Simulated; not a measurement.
Input:

Input:
```yaml
crystal:
  lattice:
    - [2.732230036, 1.5774537468, 4.4335275355]
    - [-2.732230036, 1.5774537468, 4.4335275355]
    - [0.0, -3.1549074935, 4.4335275355]
  atoms:
    - { symbol: Ca, position: [0.25, 0.25, 0.25] }
    - { symbol: Ca, position: [0.75, 0.75, 0.75] }
    - { symbol: Ti, position: [0.0, 0.0, 0.0] }
    - { symbol: Ti, position: [0.5, 0.5, 0.5] }
    - { symbol: O, position: [0.8200903381, 0.6799096619, 0.25] }
    - { symbol: O, position: [0.25, 0.8200903381, 0.6799096619] }
    - { symbol: O, position: [0.6799096619, 0.25, 0.8200903381] }
    - { symbol: O, position: [0.1799096619, 0.3200903381, 0.75] }
    - { symbol: O, position: [0.75, 0.1799096619, 0.3200903381] }
    - { symbol: O, position: [0.3200903381, 0.75, 0.1799096619] }
kpoints:
  mp_grid: { grid: [6, 6, 6] }
basis: { xc_grid: 2 }
hamiltonian:
  xc: pbe
  pseudopotentials: { paw: { folder: ./paw }, kind: paw }
scf:
  occupations: { method: gaussian, width: 0.01 }
relax:
  f_tol: 0.01
  max_steps: 60
  cell: { stress_tol: 0.03 }
output: { eigenvalues: true }
```

Output (shortened):

```
Pseudopotential: Ca, paw, valence charge 10
Pseudopotential: Ti, paw, valence charge 12
Pseudopotential: O, paw, valence charge 6
Functional definition: PBE
Crystal: 10 atoms, lattice volume = 114.650 Å³
Basis set: ecut = 420 eV, 2229 PW (Γ), exchange–correlation on 80×80×80 points (8 copies of the dense FFT grid, shifted against one another)
Bands: 50, of which v1, the nominal top of the filled ones, is band 40 counted from 1 (39 counted from 0)
Symmetry: 12 space group operations
Space group: R-3c (ITA 167), of the structure as read, at distance tolerance 4.9e-5 Å
k-points: 32 of 216
SCF iter   1: F=—  HF=-12055.184009 eV  |F-HF|=—  |Δ(HF+E_count)|=         —  Δρ=6.01e-2  dr2=4.58e0  ethr=3.10e-3  ⟨swp⟩=9.7  Hψ=7327  notcnv=0  defer=2
preconditioner: auto → Resta (q_TF=auto, 2.569 Å⁻¹)
SCF iter   2: F=—  HF=-12054.304529 eV  |F-HF|=—  |Δ(HF+E_count)|=   8.79e-1  Δρ=3.15e-2  dr2=1.30e0  ethr=3.10e-3  ⟨swp⟩=2.5  Hψ=3286  notcnv=0  defer=128
SCF iter   3: F=—  HF=-12054.169491 eV  |F-HF|=—  |Δ(HF+E_count)|=   1.35e-1  Δρ=9.43e-3  dr2=6.37e-2  ethr=1.63e-3  ⟨swp⟩=3.0  Hψ=3012  notcnv=0  defer=128
SCF iter   4: F=—  HF=-12054.179084 eV  |F-HF|=—  |Δ(HF+E_count)|=   9.59e-3  Δρ=2.67e-3  dr2=6.51e-3  ethr=7.96e-5  ⟨swp⟩=3.0  Hψ=2414  notcnv=0  defer=128
SCF iter   5: F=—  HF=-12054.182944 eV  |F-HF|=—  |Δ(HF+E_count)|=   3.86e-3  Δρ=5.38e-4  dr2=3.45e-4  ethr=8.13e-6  ⟨swp⟩=2.1  Hψ=2485  notcnv=0  defer=128
SCF iter   6: F=—  HF=-12054.183238 eV  |F-HF|=—  |Δ(HF+E_count)|=   2.95e-4  Δρ=1.03e-4  dr2=1.19e-5  ethr=4.31e-7  ⟨swp⟩=2.0  Hψ=2687  notcnv=0  defer=128
SCF iter   7: F=—  HF=-12054.183227 eV  |F-HF|=—  |Δ(HF+E_count)|=   1.11e-5  Δρ=1.97e-5  dr2=3.55e-7  ethr=1.49e-8  ⟨swp⟩=2.0  Hψ=2813  notcnv=0  defer=128
SCF iter   8: F=-12054.183227 eV  HF=-12054.183227 eV  |F-HF|=3.38e-9  |Δ(HF+E_count)|=   2.17e-7  Δρ=5.25e-6  dr2=3.33e-8  ethr=1.25e-10  ⟨swp⟩=17.9  Hψ=8347  notcnv=0
SCF 1 converged in 8 iterations: F = -12054.183227 eV  dr2 = 3.33e-8
relax step   1: F+E_penalty+E_count = -12054.18322741 eV  Δ(F+E_penalty+E_count) = +0.000e0 eV  max|allowed force component| = 8.346e-5 eV/Å  Δτ_max = 0.0000 Å  P = +0.004 GPa  Ω = 114.650 Å³  (8 SCF iters, dr2 threshold 1.00e-7 eV, accepted)
Crystal: 10 atoms, lattice volume = 114.650 Å³
iter 1 solved again at ethr=3.17e-8 eV; its pass at ethr=3.10e-3 eV (dr2=2.54e-5 eV) is discarded
SCF iter   1: F=—  HF=-12054.183247 eV  |F-HF|=—  |Δ(HF+E_count)|=         —  Δρ=5.37e-6  dr2=3.55e-8  ethr=3.17e-8  ⟨swp⟩=4.7  Hψ=11288  notcnv=0
preconditioner: auto → Resta (q_TF=auto, 2.569 Å⁻¹)
SCF iter   2: F=—  HF=-12054.183227 eV  |F-HF|=—  |Δ(HF+E_count)|=   1.99e-5  Δρ=2.95e-6  dr2=1.19e-8  ethr=4.43e-11  ⟨swp⟩=2.5  Hψ=2926  notcnv=0
SCF iter   3: F=—  HF=-12054.183227 eV  |F-HF|=—  |Δ(HF+E_count)|=   5.71e-9  Δρ=8.35e-7  dr2=1.11e-9  ethr=1.48e-11  ⟨swp⟩=2.2  Hψ=2320  notcnv=0
iter 4 did not close the SCF: its close was put off for the readings that it lacked (scf_convergence_deferred on its scf_iter line)
SCF iter   4: F=-12054.183227 eV  HF=-12054.183227 eV  |F-HF|=9.09e-12  |Δ(HF+E_count)|=  4.98e-10  Δρ=1.07e-7  dr2=6.83e-12  ethr=1.38e-12  ⟨swp⟩=2.0  Hψ=2182  notcnv=0
iter 5 did not close the SCF: its close was put off for the readings that it lacked (scf_convergence_deferred on its scf_iter line)
SCF iter   5: F=-12054.183227 eV  HF=-12054.183227 eV  |F-HF|=1.82e-12  |Δ(HF+E_count)|=  7.28e-12  Δρ=3.10e-8  dr2=9.26e-13  ethr=1.00e-12  ⟨swp⟩=1.0  Hψ=1600  notcnv=0
iter 6 did not close the SCF: its close was put off for the readings that it lacked (scf_convergence_deferred on its scf_iter line)
SCF iter   6: F=-12054.183227 eV  HF=-12054.183227 eV  |F-HF|=0.00e0  |Δ(HF+E_count)|=  3.64e-12  Δρ=1.07e-8  dr2=9.61e-14  ethr=1.00e-12  ⟨swp⟩=1.0  Hψ=1600  notcnv=0
iter 7 did not close the SCF: its close was put off for the readings that it lacked (scf_convergence_deferred on its scf_iter line)
SCF iter   7: F=-12054.183227 eV  HF=-12054.183227 eV  |F-HF|=3.64e-12  |Δ(HF+E_count)|=  3.64e-12  Δρ=2.32e-9  dr2=5.40e-15  ethr=1.00e-12  ⟨swp⟩=1.0  Hψ=1600  notcnv=0
SCF iter   8: F=-12054.183227 eV  HF=-12054.183227 eV  |F-HF|=0.00e0  |Δ(HF+E_count)|=    0.00e0  Δρ=6.06e-10  dr2=3.70e-16  ethr=1.00e-12  ⟨swp⟩=1.6  Hψ=3370  notcnv=0
SCF 2 converged in 8 iterations: F = -12054.183227 eV  dr2 = 3.70e-16
relax step   2: F+E_penalty+E_count = -12054.18322743 eV  Δ(F+E_penalty+E_count) = -1.356e-8 eV  max|allowed force component| = 4.387e-5 eV/Å  Δτ_max = 0.0000 Å  P = +0.004 GPa  Ω = 114.650 Å³  stress off target by 5.42e-3 GPa  SCF on the basis re-selected at …
basis re-selected at this cell: Δ(F+E_penalty+E_count) = -1.356e-8 eV, ΔP = +0.000 GPa vs the last step
the relaxation is at rest under the 12 symmetry operations that the run kept from its start: a minimum is not shown …
SCF converged after 8 iterations
Stability not checked: this state was not tested for a lower state beside it, because too few of the mixer's solves of this state at the end of the SCF gave a …
Free energy (F): -12054.183227 eV
Harris-Foulkes:  -12054.183227 eV  (|F-HF|=0.00e0)
Internal energy: -12054.183227 eV  (E = F + TS)
E sigma→0 (E₀):  -12054.183227 eV
Fermi energy:    9.985765 eV
--- Per-component energies (eV) ---
  E_band       = -563.058102
  E_kinetic    = 2081.325089
  E_local      = -4916.531345  (includes V_loc(G=0)·N_el)
  E_nonlocal   = 607.138964
  E_hartree    = 1786.538986
  E_xc         = -924.223782
  E_vxc        = -1165.339790  (∫ρ·V_xc dr)
  E_paw        = -4785.360417  (= ΣΔE_a)
  E_vpaw       = -742.733440  (= ΣTr[D̂ρ^β])
  E_aug_tail   = 0.004448  (compensation charges beyond the density's cutoff)
  E_ewald      = -5903.075172
  E_smearing   =  0.000000  (= −TS)
  E_closure    =  0.000000  (closes the sum)
  Σ components = -12054.183227   (vs F -12054.183227, Δ=0.00e0)
  [band-id]    e_kinetic+e_local+e_nonlocal+2·e_hartree+e_vxc+e_vpaw+e_augmentation_tail = -563.058102   (vs E_band -563.058102, Δ=3.50e-7)
--- Forces (eV/Å), atoms counted from 1 ---
  atom   1  Ca     0.00000000     0.00000000     0.00000000
  atom   2  Ca     0.00000000     0.00000000     0.00000000
  atom   3  Ti     0.00000000     0.00000000     0.00000000
  atom   4  Ti     0.00000000     0.00000000     0.00000000
  atom   5  O     -0.00004387     0.00000000     0.00000000
  atom   6  O      0.00002193    -0.00003799     0.00000000
  atom   7  O      0.00002193     0.00003799     0.00000000
  atom   8  O      0.00004387     0.00000000     0.00000000
  atom   9  O     -0.00002193     0.00003799     0.00000000
  atom  10  O     -0.00002193    -0.00003799     0.00000000
  max |Σ_I F_I| component: 3.76e-18 eV/Å
--- Stress (GPa, compression-positive) ---
        0.003807       0.000000       0.000000
        0.000000       0.003807       0.000000
        0.000000       0.000000       0.005425
  P = ⅓ Tr σ = 0.0043 GPa (0.043 kbar)
--- Band table (eV; the first three rows and the last of 32) ---
  k-point 0: bands = ["-47.3849", "-47.3808", "-29.3607", "-29.3386", "-23.7028", "-23.6967", "-23.6967", "-23.6398", "-23.6313", "-23.6313", "-10.5577", "-10.5577", "-10.4736", "-10.4208", "-10.4208", "-10.3832", "-8.3522", "-7.2004", "-7.2004", "-6.9017", …
  k-point 1: bands = ["-47.3847", "-47.3811", "-29.3593", "-29.3400", "-23.6987", "-23.6926", "-23.6924", "-23.6441", "-23.6358", "-23.6355", "-10.5602", "-10.5542", "-10.4777", "-10.4669", "-10.4299", "-10.3929", "-8.1976", "-7.1974", "-7.1743", "-6.9528", …
  k-point 2: bands = ["-47.3839", "-47.3819", "-29.3553", "-29.3440", "-23.6874", "-23.6809", "-23.6806", "-23.6558", "-23.6479", "-23.6475", "-10.5723", "-10.5604", "-10.5253", "-10.4936", "-10.4392", "-10.4132", "-7.8358", "-7.1697", "-7.1309", "-7.1125", …
  k-point 31: bands = ["-47.3829", "-47.3829", "-29.3497", "-29.3497", "-23.6716", "-23.6716", "-23.6644", "-23.6644", "-23.6644", "-23.6644", "-10.5130", "-10.5130", "-10.5034", "-10.5034", "-10.5034", "-10.5034", "-7.5304", "-7.5304", "-7.0196", "-7.0196", …
--- Relaxed structure (1 steps of the walk, 1 accepted, 1 SCFs on fresh bases) ---
  F+E_penalty+E_count = -12054.18322743 eV   max|allowed force component| = 4.387e-5 eV/Å   (the final SCF, on the basis selected at the relaxed cell)
  cell:  # Å, volume = 114.6501 Å³
    - [2.732230035994878, 1.5774537467862904, 4.433527535494069]
    - [-2.732230035994878, 1.5774537467862904, 4.433527535494069]
    - [0.0, -3.1549074935225807, 4.4335275355118595]
  atoms:
    - { symbol: Ca, position: [0.24999999999999997, 0.24999999999999997, 0.24999999999999994] }
    - { symbol: Ca, position: [0.75, 0.75, 0.7499999999999999] }
    - { symbol: Ti, position: [0.0, 0.0, 0.0] }
    - { symbol: Ti, position: [0.49999999999999994, 0.49999999999999994, 0.4999999999999999] }
    - { symbol: O, position: [0.8200903381, 0.6799096619, 0.2499999999999999] }
    - { symbol: O, position: [0.25, 0.8200903381, 0.6799096619000001] }
    - { symbol: O, position: [0.6799096619, 0.25, 0.8200903380999999] }
    - { symbol: O, position: [0.17990966189999993, 0.3200903381, 0.75] }
    - { symbol: O, position: [0.75, 0.17990966189999996, 0.3200903380999999] }
    - { symbol: O, position: [0.3200903381, 0.75, 0.17990966189999993] }
```

Cost: roughly 30 core-seconds on shared cores.

The start of the workflow was typed in or built on a structure type; neither database checked (COD, Materials Project) lists it. COD files the formula under space group No. 11, 62, 65, 140, 221. Whether it is the stable phase at ambient conditions was not checked. The PBE relaxation kept the symmetry of its start; its stability against distortions is not shown here. The run is not spin-polarised.

Potentials: the earlier of the program's two PAW sets.

The program is a plane-wave DFT code.
